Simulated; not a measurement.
With r²SCAN (plane waves, PAW), SiB₂Mo₂ in the orthorhombic phase (Cmmm; Si on 2a, Mo on 4j, B on 4i) relaxes to a = 3.055 Å, b = 11.056 Å, c = 3.135 Å. Against the elements it lies at -0.34 eV/atom, with no fitted shifts.

Electronic character: metallic (no gap).

An equation-of-state fit gives a bulk modulus of 271 GPa. Bader charges are Si +0.13, Mo +0.62, B -0.68 e.

The start of the workflow was typed in or built on a structure type; neither database checked (COD, Materials Project) lists it. Whether it is the stable phase at ambient conditions was not checked. Symmetry was held in the r²SCAN relaxation; its stability against distortions is not shown here. No spin polarisation was allowed. The references are the lowest solids computed at this level, not always the standard phases. Scalar-relativistic: spin–orbit coupling is off unless named, which matters more the heavier the elements.

Potentials: the earlier of the program's two PAW sets. The files were generated under PBE; for other functionals the program regenerates the frozen cores, and for LDA and PBEsol the local potential too.
